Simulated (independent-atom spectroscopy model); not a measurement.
Electron mean free paths of Nd₃Tl₅

Material: Nd₃Tl₅, density 10.579 g/cm³ (from a DFT-relaxed cell). Computed with TPP-2M (inelastic) and free-atom Dirac partial waves (elastic, transport); the effective attenuation length for overlayers is L = λ(1 − 0.738 ω) with albedo ω = λ/(λ + λ_tr). The TPP-2M gap parameter is set to 0, which shortens the paths if the solid is an insulator. Both formulas are extrapolated above 2 keV.

TPP-2M valence count per formula unit: 42; free-electron plasmon energy 15.9 eV.

| energy (eV) | inelastic λ (nm) | elastic (nm) | transport (nm) | albedo | attenuation length (nm) |
| --- | --- | --- | --- | --- | --- |
| 100 | 0.561 | 0.270 | 1.35 | 0.294 | 0.439 |
| 200 | 0.733 | 0.364 | 2.13 | 0.256 | 0.595 |
| 248 | 0.823 | 0.415 | 2.21 | 0.272 | 0.658 |
| 1200 | 2.40 | 0.992 | 4.95 | 0.327 | 1.82 |
| 1520 | 2.88 | 1.11 | 6.21 | 0.317 | 2.21 |
| 2000 | 3.56 | 1.28 | 8.38 | 0.298 | 2.78 |
| 8000 | 11.0 | 2.72 | 50.6 | 0.179 | 9.56 |
| 10000 | 13.3 | 3.09 | 69.1 | 0.161 | 11.7 |
